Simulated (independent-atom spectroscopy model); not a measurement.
Simulated microprobe data: single-scattering Monte Carlo (8000 tracks, Dirac elastic cross sections, Joy-Luo stopping), k-ratios against notional pure-element standards, absorption on the way out, no fluorescence or Coster-Kronig feeding. H to Be give no line.

**Question.** At 20 keV and take-off angle 52.5° a compound of density 10.823 g/cm³ gives the k-ratios Y Lα 0.154, Si Kα 0.102, Ir Mα 0.656. It holds only these elements. What is its simplest formula?

**Answer.** The composition follows by iterating the matrix correction: YSi₂Ir₂, with mass fractions Y 16.8 %, Si 10.6 %, Ir 72.6 %. The matrix corrections, mass fraction over k-ratio, are Y 1.09, Si 1.04, Ir 1.11; the escaping fractions of the generated X-rays are Y 0.66, Si 0.67, Ir 0.68.

Run: 0.90 s of CPU time on 1 thread of Intel(R) Xeon(R) Processor @ 2.60GHz (shared host), peak memory 0.87 GiB. The time includes the standards where they had not yet been cached.
